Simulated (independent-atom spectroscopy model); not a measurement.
X-ray reflectivity of B₄C / MgF₂ / In₂O₃ / Cr / Al₂O₃

Simulated: specular X-ray reflectivity by Parratt recursion with Névot-Croce roughness and Henke factors; no beam divergence or background; θ is the grazing angle of incidence, not 2θ. Photon energy 8047.8 eV; layers from the top.

```
layer  density (g/cm³)  thickness (nm)  roughness of its top (nm)
  B₄C             2.16            51.1                       0.94
 MgF₂              2.8            8.67                       0.52
In₂O₃             6.21            23.6                       0.23
   Cr             6.48            11.7                       0.16
Al₂O₃             3.95       substrate                       0.66
```

```tsv
θ (°)	log₁₀ R
0.06	0.00
0.07	0.00
0.08	0.00
0.09	0.00
0.1	0.00
0.11	0.00
0.12	0.00
0.13	0.00
0.14	0.00
0.15	0.00
0.16	0.00
0.17	0.00
0.18	0.00
0.19	0.00
0.2	0.00
0.21	-0.01
0.22	-0.12
0.23	-0.02
0.24	-0.04
0.25	-0.11
0.26	-0.08
0.27	-0.06
0.28	-0.09
0.29	-0.17
0.3	-0.20
0.31	-0.18
0.32	-0.21
0.33	-0.36
0.34	-0.64
0.35	-0.80
0.36	-0.98
0.37	-1.02
0.38	-1.02
0.39	-1.27
0.4	-1.41
0.41	-1.33
0.42	-1.47
0.43	-1.74
0.44	-1.80
0.45	-1.91
0.46	-2.07
0.47	-1.79
0.48	-1.59
0.49	-1.63
0.5	-1.88
0.51	-2.24
0.52	-2.57
0.53	-2.55
0.54	-2.12
0.55	-1.85
0.56	-1.81
0.57	-1.99
0.58	-2.43
0.59	-3.12
0.6	-3.34
0.61	-3.00
0.62	-2.54
0.63	-2.23
0.64	-2.14
0.65	-2.27
```

The reflectivity stays below one half from 0.33° on. Away from its ends the grid shows 7 minima deeper than 0.02 in log₁₀ R, and log₁₀ R is -2.3 at 0.65°.
